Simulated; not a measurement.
Si in space group Cmcm (No. 63; Si on 8f, Si on 8f, Si on 8f), the unnamed program at the PBEsol level (PAW). The conduction-band minimum lies on the Γ–Y line, 76 % of the way from Γ, with 2 equivalent valleys. Second derivatives d²E/dk² of the lowest band at one valley (eV·Å²), along Cartesian directions:

```csv
direction,d²E/dk²
[100],57.25
[010],23.63
[001],3.236
[110],40.46
[101],30.25
[011],13.45
```

Problem. Find the principal effective masses, the density-of-states mass and the conductivity mass.

Solution. Off-diagonal terms follow from H_xy = H[110] − (H_xx + H_yy)/2, and m*/mₑ = 7.620 eV·Å² over each eigenvalue: 0.13, 0.32, 2.4. One valley's DOS mass (m₁m₂m₃)^(1/3) = 0.47, conductivity mass 3/(Σ 1/mᵢ) = 0.27 mₑ.

Problem. What effective density of states Nc follows at 300 K for parabolic valleys?

Solution. Nc = 2.509e19 × 2 × (0.47)^(3/2) ≈ 1.6e19 cm⁻³.

Problem. With the computed static dielectric constant 13.1 (mean of the diagonal), estimate a hydrogenic donor's binding energy and radius.

Solution. E = 13.606 eV × 0.27/13.1² ≈ 21 meV; a = 0.529 Å × ε/m* ≈ 26 Å. Semilocal masses tend to be too small where the gap is.

The first step of the workflow began from a Materials Project structure, measured or hypothetical; the Crystallography Open Database copy checked does not list it. It is not the phase usual at ambient conditions (space group No. 227). Symmetry was held in the PBEsol relaxation; whether a distortion lowers the energy is not shown.

Potentials: the earlier of the program's two PAW sets. The files were generated under PBE; for other functionals the program regenerates the frozen cores, and for LDA and PBEsol the local potential too.
